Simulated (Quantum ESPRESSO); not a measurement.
RbSrCO3F (changed cell): field gradients at the nuclei

```
CELL_PARAMETERS angstrom
      5.37484     0.00000     0.00000
     -2.68742     4.65475     0.00000
      0.00000     0.00000     4.86527
ATOMIC_POSITIONS crystal
  Rb 0.66667 0.33333 0.00000
  Sr 0.00000 0.00000 0.50000
  C  0.33333 0.66667 0.50000
  O  0.47765 0.95530 0.50000
  O  0.47765 0.52235 0.50000
  O  0.04470 0.52235 0.50000
  F  0.00000 0.00000 0.00000
```
The cell was made here from a computed Materials Project entry: O4 and its equivalents moved by 0.04 Å along (0.00, 1.00, 0.00), space group kept. The parent is RbSrCO3F in P-6m2; whether this form has been observed was not checked. Stability against distortions was not tested.

Convention: |Vzz| is the largest principal value, η_Q = (Vxx − Vyy)/Vzz, |C_Q| = |eQVzz/h|. Cores are frozen. Against all-electron runs on small test molecules, this scheme's |Vzz| missed by +9 % on C, −2 to +6 % on O, −6 to +4 % (−29 % in KF) on F. Rb, Sr had no test against all-electron runs. Static lattice: thermal averaging is not included.

Quadrupole moments taken as inputs (sizes, barn, from the tables of PySCF and pymatgen): ⁸⁵Rb 0.276, ⁸⁷Sr 0.305, ¹⁷O 0.0256.

Q: What do the calculations give at each independent site (field gradients by PBE PAW (JTH datasets; density from pw.x of a modified build of Quantum ESPRESSO, gradients reconstructed from it by a script), 22.5 Ha, k-mesh 5×5×5 through Γ)?

A: 
```json
[
 {"site": "Rb (atom 1)", "site symmetry": "-6m2", "Vzz (10²¹ V/m²)": "-4.50", "η_Q": "0.00", "∣C_Q∣ (MHz)": "30.0 (⁸⁵Rb)"},
 {"site": "Sr (atom 2)", "site symmetry": "-6m2", "Vzz (10²¹ V/m²)": "-1.43", "η_Q": "0.00", "∣C_Q∣ (MHz)": "10.5 (⁸⁷Sr)"},
 {"site": "C (atom 3)", "site symmetry": "-6m2", "Vzz (10²¹ V/m²)": "3.32", "η_Q": "0.00", "∣C_Q∣ (MHz)": "–"},
 {"site": "O (atoms 4, 5, 6)", "site symmetry": "mm2", "Vzz (10²¹ V/m²)": "12.46", "η_Q": "0.78", "∣C_Q∣ (MHz)": "7.71 (¹⁷O)"},
 {"site": "F (atom 7)", "site symmetry": "-6m2", "Vzz (10²¹ V/m²)": "0.65", "η_Q": "0.00", "∣C_Q∣ (MHz)": "–"}
]
```
